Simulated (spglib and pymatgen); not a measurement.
## TlInTe$_{2}$: a form to analyse

TlInTe$_{2}$: tetragonal, a = 8.6561 Å, b = 8.6561 Å, c = 7.2957 Å, α = 90.00°, β = 90.00°, γ = 90.00°.

Compute d for (100) and (1 -2 3) and their interplanar angle.

d(100) = 8.656 Å, d(1 -2 3) = 2.059 Å, angle between normals 76.2°; both lie in the zone [0 -3 -2].

Compute d for (313) and (232) and their interplanar angle.

d(313) = 1.818 Å, d(232) = 2.005 Å, angle between normals 31.9°; both lie in the zone [-1 0 1].

Compute d for (212) and (013) and their interplanar angle.

d(212) = 2.655 Å, d(013) = 2.341 Å, angle between normals 38.4°; both lie in the zone [1 -6 2].

The structure is the DFT-relaxed one (GGA, GGA+U or r2SCAN) of Materials Project entry mp-22791. By spglib and pymatgen, symprec 0.01 Å.
